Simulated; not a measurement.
### Question
MgSe (zinc blende, F-43m) is relaxed with r²SCAN (plane waves, PAW). What lattice parameters of the conventional cell result?

### Answer
a = 5.947 Å.

### Question
Is it a metal or does it have a gap at this level?

### Answer
A gap of 3.33 eV, direct.

The workflow started from a Materials Project entry (that database holds measured and hypothetical structures alike); the Crystallography Open Database copy checked does not list it. COD files the formula under space group No. 225, so this cell is another polymorph or a model. Whether it is the stable phase at ambient conditions was not checked. Symmetry was held in the r²SCAN relaxation; whether a distortion lowers the energy is not shown. Spin–orbit coupling is left out wherever it is not named.

Potentials: the later of the program's two PAW sets.
